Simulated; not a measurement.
ZnS:
```cif
data_S9Zn9
_chemical_formula_sum 'Zn9 S9'
_space_group_name_H-M_alt 'R3m :H'
_space_group_IT_number 160
_space_group_name_Hall 'R 3 -2"'
_cell_length_a 3.78378
_cell_length_b 3.78378
_cell_length_c 27.89959
_cell_angle_alpha 90.000
_cell_angle_beta 90.000
_cell_angle_gamma 120.000
loop_
_atom_site_label
_atom_site_type_symbol
_atom_site_symmetry_multiplicity
_atom_site_Wyckoff_symbol
_atom_site_fract_x
_atom_site_fract_y
_atom_site_fract_z
_atom_site_occupancy
Zn1 Zn 3 a 0.00000 0.00000 0.00001 1
Zn2 Zn 3 a 0.00000 0.00000 0.77770 1
Zn3 Zn 3 a 0.00000 0.00000 0.55543 1
S1 S 3 a 0.00000 0.00000 0.91674 1
S2 S 3 a 0.00000 0.00000 0.47217 1
S3 S 3 a 0.00000 0.00000 0.69460 1
```
(The calculation used a cell of 6 atoms; values per cell refer to that cell.)

Relaxed with PBEsol.

Q: Which orbitals make up the states near the band edges in PBEsol (plane waves, PAW)?

A: Top 1 eV of the valence band: S 3p 87 %, Zn 3d 9 %. Bottom 1 eV of the conduction band: Zn 4s 56 %, S 3s 28 %, S 3p 14 %. Projections are on Löwdin-orthogonalised atomic valence shells; empty p or d shells of many metals are not among them.

Q: Tabulate the density of states.

A: States/eV per cell of 6 atoms, in 0.25 eV bins, energy from the valence-band maximum.

```
E (eV)  total  Zn 3d  S 3p  Zn 4s
------  -----  -----  ----  -----
-7.85    0.00   0.00  0.00   0.00
-7.60    0.00   0.00  0.00   0.00
-7.35    0.00   0.00  0.00   0.00
-7.10    0.00   0.00  0.00   0.00
-6.85    0.00   0.00  0.00   0.00
-6.60    7.25   5.81  1.17   0.25
-6.35   45.27  39.68  5.00   0.52
-6.10   29.11  27.20  1.53   0.30
-5.85   32.08  31.23  0.39   0.26
-5.60    6.30   5.72  0.18   0.13
-5.35    0.18   0.03  0.11   0.03
-5.10    2.03   0.44  1.12   0.42
-4.85    5.63   1.04  3.05   1.37
-4.60    3.20   0.71  1.65   0.66
-4.35    3.37   0.75  1.75   0.62
-4.10    2.08   0.47  1.09   0.32
-3.85    1.61   0.35  0.87   0.22
-3.60    1.70   0.30  1.07   0.17
-3.35    2.38   0.32  1.73   0.15
-3.10    3.57   0.41  2.76   0.17
-2.85    3.43   0.37  2.69   0.15
-2.60    3.20   0.33  2.56   0.11
-2.35    4.77   0.43  3.97   0.11
-2.10    4.74   0.43  3.96   0.10
-1.85    4.94   0.43  4.17   0.08
-1.60    5.67   0.49  4.85   0.06
-1.35    6.22   0.54  5.36   0.05
-1.10    5.35   0.48  4.62   0.03
-0.85    3.56   0.33  3.08   0.01
-0.60    2.36   0.22  2.05   0.01
-0.35    1.49   0.15  1.30   0.00
-0.10    0.53   0.05  0.47   0.00
0.15     0.00   0.00  0.00   0.00
0.40     0.00   0.00  0.00   0.00
0.65     0.00   0.00  0.00   0.00
0.90     0.00   0.00  0.00   0.00
1.15     0.00   0.00  0.00   0.00
1.40     0.00   0.00  0.00   0.00
1.65     0.00   0.00  0.00   0.00
1.90     0.00   0.00  0.00   0.00
2.15     0.00   0.00  0.00   0.00
2.40     0.03   0.00  0.00   0.02
2.65     0.07   0.00  0.01   0.04
2.90     0.12   0.00  0.02   0.06
3.15     0.26   0.00  0.04   0.13
3.40     1.34   0.01  0.18   0.49
3.65     2.71   0.01  0.39   0.96
3.90     3.76   0.01  0.58   1.29
4.15     5.01   0.02  0.77   1.58
4.40     4.31   0.02  0.72   1.39
4.65     3.31   0.01  0.58   1.01
4.90     3.24   0.01  0.60   0.92
5.15     2.93   0.01  0.47   0.73
5.40     3.31   0.01  0.41   0.60
5.65     4.53   0.01  0.59   0.87
5.90     4.31   0.01  0.42   0.58
6.15     2.64   0.01  0.23   0.32
6.40     4.86   0.01  0.33   0.41
6.65     2.85   0.00  0.12   0.12
6.90     5.50   0.01  0.24   0.23
```

The first step of the workflow began from a Materials Project structure, measured or hypothetical; the Crystallography Open Database files this formula in space group No. 160, but the cells were not matched. It is not the phase usual at ambient conditions (space group No. 186, 216). Symmetry was held in the PBEsol relaxation; whether a distortion lowers the energy is not shown.

Potentials: the later of the program's two PAW sets.
